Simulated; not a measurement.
A: SiC (6H type, space group P6_3mc), a = 3.079 Å, b = 3.079 Å, c = 15.107 Å, α = 90.00°, β = 90.00°, γ = 120.00°
B: Ti (hcp, Mg type), a = 2.9009 Å, b = 2.9009 Å, c = 4.5904 Å, α = 90.00°, β = 90.00°, γ = 120.00°
C: ZnGeP₂ (chalcopyrite), a = b = 5.4243 Å, c = 10.7094 Å, α = β = γ = 90.00°

Scan: energy against volume (even scaling of the relaxed cell, symmetry kept). All come from one method, each on a k mesh of its own. All were relaxed with their symmetry unable to fall. Relaxed ZnGeP2 has the space group of a phase filed in the COD or a table of measured cells, and wasn't matched to it further. Ti is run without spin polarisation.

**Question.** Rank these by bulk modulus at fixed cell shape (fitted) (lowest first), as PBEsol (plane waves to 420 eV, PAW, scalar-relativistic) gives it.

**Answer.** C (83.2 GPa), B (119 GPa), A (222 GPa)

(Under strain, the slope of the energy per volume gives the stress and its curvature an elastic modulus.)
